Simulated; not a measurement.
Bi₂Se₃:
```xyz
5
Lattice="2.0721 1.1963 9.4775 -2.0721 1.1963 9.4775 0.0000 -2.3927 9.4775" Properties=species:S:1:pos:R:3 pbc="T T T"
Bi     0.0000     0.0000    11.3989
Bi     0.0000     0.0000    17.0338
Se     0.0000     0.0000     0.0000
Se     0.0000     0.0000     5.9834
Se     0.0000     0.0000    22.4492
```

Relaxed with PBE+D3(BJ).

**Question.** Give charges and volumes of the independent atoms from Bader basins, plane-wave PAW PBE+D3(BJ).

**Answer.** 

```json
[
 {"atom": "Bi1", "Bader charge (e)": "+1.01", "Bader volume (Å³)": "24.7"},
 {"atom": "Se3", "Bader charge (e)": "-0.84", "Bader volume (Å³)": "29.5"},
 {"atom": "Se4", "Bader charge (e)": "-0.59", "Bader volume (Å³)": "31.0"}
]
```

Space group R-3m. The PBE+D3(BJ) relaxation kept the symmetry of its start; of distortions, only those at the zone centre were tested. Spin–orbit coupling is left out wherever it is not named.

Potentials: the later of the program's two PAW sets.
